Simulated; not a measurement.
WSe2:
```yaml
crystal:
  lattice:
    - [3.30558, 0.00000, 0.00000]
    - [0.00000, 5.94988, 0.00000]
    - [0.00000, 0.00000, 34.00000]
  atoms:
    - { symbol: W, position: [0.25000, 0.81050, 0.50251] }
    - { symbol: W, position: [0.75000, 0.18950, 0.49749] }
    - { symbol: Se, position: [0.75000, 0.91623, 0.55564] }
    - { symbol: Se, position: [0.25000, 0.42321, 0.54125] }
    - { symbol: Se, position: [0.25000, 0.08377, 0.44436] }
    - { symbol: Se, position: [0.75000, 0.57679, 0.45875] }
```
The layer is periodic in x and y and isolated along z.

Relaxed with PBE.

### Question
Tabulate the total density of states from the unnamed program at the PBE level (PAW).

### Answer
States/eV per cell of 6 atoms, means over 0.25 eV bins, energy of the bin centre from the Fermi level.

| E (eV) | total |
|---|---|
| -7.85 | 0.00 |
| -7.60 | 0.00 |
| -7.35 | 0.00 |
| -7.10 | 0.00 |
| -6.85 | 0.00 |
| -6.60 | 0.00 |
| -6.35 | 1.80 |
| -6.10 | 2.45 |
| -5.85 | 3.03 |
| -5.60 | 3.82 |
| -5.35 | 2.49 |
| -5.10 | 6.07 |
| -4.85 | 4.63 |
| -4.60 | 4.29 |
| -4.35 | 5.70 |
| -4.10 | 3.95 |
| -3.85 | 3.64 |
| -3.60 | 5.85 |
| -3.35 | 6.95 |
| -3.10 | 4.33 |
| -2.85 | 4.77 |
| -2.60 | 5.36 |
| -2.35 | 6.19 |
| -2.10 | 5.55 |
| -1.85 | 3.93 |
| -1.60 | 4.32 |
| -1.35 | 6.07 |
| -1.10 | 7.57 |
| -0.85 | 5.34 |
| -0.60 | 2.37 |
| -0.35 | 0.91 |
| -0.10 | 0.64 |
| 0.15 | 2.04 |
| 0.40 | 1.72 |
| 0.65 | 1.33 |
| 0.90 | 1.40 |
| 1.15 | 1.76 |
| 1.40 | 2.35 |
| 1.65 | 1.73 |
| 1.90 | 2.82 |
| 2.15 | 5.29 |
| 2.40 | 6.12 |
| 2.65 | 7.92 |
| 2.90 | 6.50 |
| 3.15 | 4.85 |
| 3.40 | 4.93 |
| 3.65 | 2.94 |
| 3.90 | 4.27 |
| 4.15 | 3.64 |
| 4.40 | 2.48 |
| 4.65 | 2.13 |

Space group P2_1/m (1T′-type). The layer was typed in or built on a layer type; whether it exists free-standing was not checked. The PBE relaxation kept the symmetry of its start; whether a distortion lowers the energy is not shown. The run is not spin-polarised. Scalar-relativistic: spin–orbit coupling is off unless named, which matters more the heavier the elements.

Potentials: the later of the program's two PAW sets.
